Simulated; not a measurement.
## Data sheet: MoS2 (DFT)

MoS$_{2}$:
Space group Fm-3m (No. 225); a = b = c = 5.8654 Å, α = β = γ = 90.00°

```json
[
 {"atom": "Mo", "site": "4a", "symmetry": "m-3m", "x": "0.0000", "y": "0.0000", "z": "0.0000"},
 {"atom": "S", "site": "8c", "symmetry": "-43m", "x": "0.2500", "y": "0.2500", "z": "0.2500"}
]
```
(The calculation used a cell of 3 atoms; values per cell refer to that cell.)

Space group Fm-3m (No. 225), fluorite; conventional cell a = b = c = 5.8654 Å, α = β = γ = 90.00°.

Method: r²SCAN in a plane-wave PAW code. Structure relaxed to zero pressure with the same functional. Other levels are named where they apply.

### Cell and energy

```json
{
  "volume_per_atom": "16.82 Å³",
  "density": "5.27 g/cm³",
  "Formation energy from the elements (no fitted shifts)": "-17 kJ/mol-atom"
}
```

### Electronic structure

```json
{
  "electronic_character": "metallic (no gap)",
  "Density of states at the Fermi level": "1.3 states/eV per atom (mean over ±0.08 eV)",
  "Gap with spin–orbit coupling": "none (metallic)"
}
```

### Mechanics

```json
{
  "Bulk modulus (Birch–Murnaghan fit)": "1440 kbar",
  "Pressure derivative B′": "4.3",
  "Elastic constants (relaxed ions, GPa)": "C11 = 198, C12 = 115, C44 = 14.2",
  "mechanical_stability": "stable (all eigenvalues of C positive)",
  "hill_bulk_and_shear_moduli": "143 and 22.2 GPa",
  "Young's modulus": "63.2 GPa",
  "Poisson's ratio": "0.43",
  "debye_temperature_from_the_elastic_constants": "271 K"
}
```

### Charges

```json
{
 "bader_charges": "Mo +1.40, S -0.70 e"
}
```

A made-up cell: these elements were put on the sites of a structure type; neither database checked (COD, Materials Project) lists it. It is not the phase usual at ambient conditions (space group No. 160, 194). The r²SCAN relaxation kept the symmetry of its start; whether a distortion lowers the energy is not shown. No spin polarisation was allowed. As this level gives no gap, shear constants depend on the k-mesh and smearing (Fermi–Dirac, 0.1 eV here). On the denser mesh and wider smearing of the elastic run this cell carries a stress of 0.4 GPa. The references are the lowest solids computed at this level, not always the standard phases. Spin–orbit coupling is left out wherever it is not named.

Potentials: the earlier of the program's two PAW sets. The files were generated under PBE; for other functionals the program regenerates the frozen cores, and for LDA and PBEsol the local potential too.
